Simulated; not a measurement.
**P as a free-standing sheet: computed properties**

P:
```
CELL_PARAMETERS angstrom
      4.83045     0.00000     0.00000
      0.00000     4.83045     0.00000
      0.00000     0.00000    29.00000
ATOMIC_POSITIONS crystal
  P  0.75738 0.50000 0.52416
  P  0.24262 0.50000 0.52416
  P  0.50000 0.75738 0.47584
  P  0.50000 0.24262 0.47584
```
Free-standing layer in the xy plane with vacuum along z and no interaction between images.

Method: plane-wave PAW r²SCAN+D4. Lattice and atoms are relaxed at this level; other levels are named.

### Structure

- In-plane lattice: a = 4.830 Å
- Distance between the outermost nuclei: 1.40 Å

### Electronic structure

* **Band gap**: 0.56 eV (indirect)
* **Valence-band maximum**: at M
* **Conduction-band minimum**: at X
* **Ionisation potential (Kohn–Sham)**: 5.27 eV
* **Electron affinity (Kohn–Sham)**: 4.71 eV
* **Electron effective mass, in the valley at X**: 2.9 along x, 0.033 along y (mₑ)
* **Hole effective mass, in the valley at M, along x or y**: band 1: 6.6 mₑ (far lighter along the cell diagonals); band 2: 0.027 mₑ; the two bands are degenerate at M
* **HSE06 gap on the r²SCAN+D4 cell**: 0.99 eV
* **HSE06 ionisation potential**: 5.53 eV

Space group P-4m2. The layer was typed in or built on a layer type; whether it exists free-standing was not checked. Symmetry was held in the r²SCAN+D4 relaxation; whether a distortion lowers the energy is not shown.

Potentials: the later of the program's two PAW sets.
